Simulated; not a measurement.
With LDA (plane waves, PAW), Sb in the simple cubic structure (Pm-3m) relaxes to a = 3.041 Å. Sb has 6 nearest neighbours from 3.04 Å (octahedral).

Electronic character: metallic (no gap).

The elastic constants imply a Debye temperature near 208 K.

The workflow started from a Materials Project entry (that database holds measured and hypothetical structures alike); the Crystallography Open Database files this formula in space group No. 221, but the cells were not matched. It is not the phase usual at ambient conditions (space group No. 166). The LDA relaxation kept the symmetry of its start; whether a distortion lowers the energy is not shown. As this level gives no gap, shear constants depend on the k-mesh and smearing (Fermi–Dirac, 0.1 eV here). Spin–orbit coupling is left out wherever it is not named.

Potentials: the later of the program's two PAW sets.
